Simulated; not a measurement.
Ta2NO2:
```xyz
5
Lattice="3.0091 0.0000 0.0000 -1.5046 2.6060 0.0000 0.0000 0.0000 36.0000" Properties=species:S:1:pos:R:3 pbc="T T F"
O      0.0000     1.7373    15.5309
Ta     1.5046     0.8687    16.6249
N      0.0000     0.0000    17.9510
Ta     0.0000     1.7373    19.3243
O      0.0000     0.0000    20.4691
```
The run is spin-polarised, in ferromagnetic order.
The layer is periodic in x and y and isolated along z.

Relaxed with r²SCAN+D4.

Question: All from r²SCAN+D4 (plane waves, PAW), unless another level is named. Give the net moment.

Answer: 0.19 μB per atom.

Question: And the Bader charges?

Answer: O -1.25 to -1.18, Ta +2.05 to +2.27, N -1.88 e.

Space group P3m1 (M2XT2 MXene (mixed sites)-type). The layer was typed in or built on a layer type; whether it exists free-standing was not checked. Symmetry was held in the r²SCAN+D4 relaxation; its stability against distortions is not shown here. The final state is ferromagnetic. The one antiferromagnetic order tried, in a doubled cell, came out higher in energy with much smaller moments; other orders were not tried, so this is not a proven ground state. Other orbital occupations within this spin state were not tried. No Hubbard U is applied. Scalar-relativistic: spin–orbit coupling is off unless named, which matters more the heavier the elements.

Potentials: the later of the program's two PAW sets.
